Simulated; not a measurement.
Computed with DFT PBE, scalar-relativistic, plane waves, PAW. Settings: cutoff 420 eV, Γ-centred meshes spaced at most about 0.3 Å⁻¹, and about 0.25 Å⁻¹ or finer for metals (2π included), Gaussian smearing. No spin polarisation.

These are static total energies at zero pressure.

Question: Which of these relaxed structures of Cu3P2 is the lowest in energy?
A.

```xyz
5
Lattice="4.3576 0.0000 0.0000 0.0000 4.3576 0.0000 0.0000 0.0000 4.3576" Properties=species:S:1:pos:R:3 pbc="T T T"
Cu    0.0000    2.1788    2.1788
Cu    2.1788    0.0000    2.1788
Cu    2.1788    2.1788    0.0000
P     2.1788    2.1788    2.1788
P     0.0000    0.0000    0.0000
```

B.

```xyz
5
Lattice="1.9663 1.1353 5.4427 -1.9663 1.1353 5.4427 0.0000 -2.2705 5.4427" Properties=species:S:1:pos:R:3 pbc="T T T"
Cu    0.0000    0.0000    0.0000
Cu    0.0000    0.0000    4.2697
Cu    0.0000    0.0000   12.0583
P     0.0000    0.0000    7.0518
P     0.0000    0.0000    9.2762
```

C.

```xyz
10
Lattice="5.3843 0.0000 0.0000 0.0000 5.3843 0.0000 0.0000 0.0000 5.3843" Properties=species:S:1:pos:R:3 pbc="T T T"
Cu    0.0000    2.6921    2.6921
Cu    0.0000    2.6921    0.0000
Cu    2.6921    0.0000    2.6921
Cu    0.0000    0.0000    2.6921
Cu    2.6921    0.0000    0.0000
Cu    2.6921    2.6921    0.0000
P     1.3461    1.3461    1.3461
P     1.3461    4.0382    4.0382
P     4.0382    4.0382    1.3461
P     4.0382    1.3461    4.0382
```

Answer: B. The next of these, C, lies 42 meV/atom higher. Forms: B R-3m; C Pn-3m; A Pm-3m. Counting P atoms around Cu (those within 1.25 times the shortest such distance or 1.15 times the sum of covalent radii; a plus sign parts nearer from farther groups; a slash parts the counts of unlike sites): B has Cu 3+1/6; C has Cu 4; A has Cu 2. B holds P–P pairs (shortest 2.22 Å) (bonds between like non-metal atoms; other contacts aren't counted). All come from invented guesses. Even the lowest of the cells shown lies +0.04 eV/atom against the elements.

Cells relaxed within their symmetry can be saddle points. Some structure types and database cells were kept out of the candidates from the start, so a known form may be missing.
